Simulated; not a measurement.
**TiH5 and its competing phases**

Level of theory: DFT PBE, scalar-relativistic, plane waves, PAW. Settings: cutoff 420 eV, Γ-centred meshes spaced at most about 0.3 Å⁻¹, and about 0.25 Å⁻¹ or finer for metals (2π included), Gaussian smearing. No spin polarisation.

Energies over the elements count from the elements' standard structures at the same level (H₂ as a molecule), with no fitted energy shifts.

Temperature and zero-point effects are left out. With hydrogen, zero-point motion can shift formation energies by some tens of meV/atom.

The competitors are the elements and 6 reference phases of this chemical system (from databases or known types: Ti2H3, Ti4H3, Ti4H5, Ti4H7, TiH, TiH2), relaxed at the same level; other known phases may be missing.

The candidate was reached from: random cell.

```yaml
crystal:
  lattice:
    - [-1.81740, 1.81740, 2.62904]
    - [1.81740, -1.81740, 2.62904]
    - [1.81740, 1.81740, -2.62904]
  atoms:
    - { symbol: Ti, position: [0.00000, 0.00000, 0.00000] }
    - { symbol: H, position: [0.33106, 0.33106, 0.00000] }
    - { symbol: H, position: [0.66894, 0.66894, 0.00000] }
    - { symbol: H, position: [0.75000, 0.25000, 0.50000] }
    - { symbol: H, position: [0.25000, 0.75000, 0.50000] }
    - { symbol: H, position: [0.50000, 0.50000, 0.00000] }
```

The lowest competing mixture at this composition:

```
 phase       space group             source  share of atoms  ΔE_f (eV/atom)
H₂ gas                 -            element          0.5000           0.000
  TiH2  I4/mmm (No. 139)  Materials Project          0.5000          -0.494
```

Problem. What are the hull's energy here, the candidate's formation energy and its margin?

Solution. The hull lies at -0.247 eV/atom, the weighted sum of the last column. The candidate has 0.501 eV/atom, which is 0.75 eV/atom above it. The candidate matches no cell in the subsets of the Crystallography Open Database and the Materials Project at hand. Such a cell could exist only far from equilibrium. It holds H–H units of three or more atoms (shortest 0.89 Å).
